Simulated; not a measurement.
A starting guess for MoRu:

```yaml
crystal:
  lattice:
    - [2.71357, 0.00000, 0.00000]
    - [0.00000, 2.71357, 0.00000]
    - [0.00000, 0.00000, 3.76081]
  atoms:
    - { symbol: Ru, position: [0.00000, 0.00000, 0.00000] }
    - { symbol: Mo, position: [0.50000, 0.50000, 0.50000] }
```

Question: What pressure does the unnamed program at the PBEsol level (PAW) find here?

Answer: 11.5 GPa.

Question: Cell and atoms are relaxed under the start's symmetry. What changes?

Answer: The volume grows by 3.6 % and the energy changes by -17 meV/atom; space group P4/mmm. Structure at the end of this first relaxation, on a coarse k-mesh:
```yaml
crystal:
  lattice:
    - [2.74463, 0.00000, 0.00000]
    - [0.00000, 2.74463, 0.00000]
    - [0.00000, 0.00000, 3.80692]
  atoms:
    - { symbol: Ru, position: [0.00000, 0.00000, 0.00000] }
    - { symbol: Mo, position: [0.50000, 0.50000, 0.50000] }
```

The start of the workflow was typed in or built on a structure type; neither database checked (COD, Materials Project) lists it. Its standing as an ambient phase is unchecked. The PBEsol relaxation kept the symmetry of its start; its stability against distortions is not shown here. The run is not spin-polarised.

Potentials: the earlier of the program's two PAW sets. The files were generated under PBE; for other functionals the program regenerates the frozen cores, and for LDA and PBEsol the local potential too.
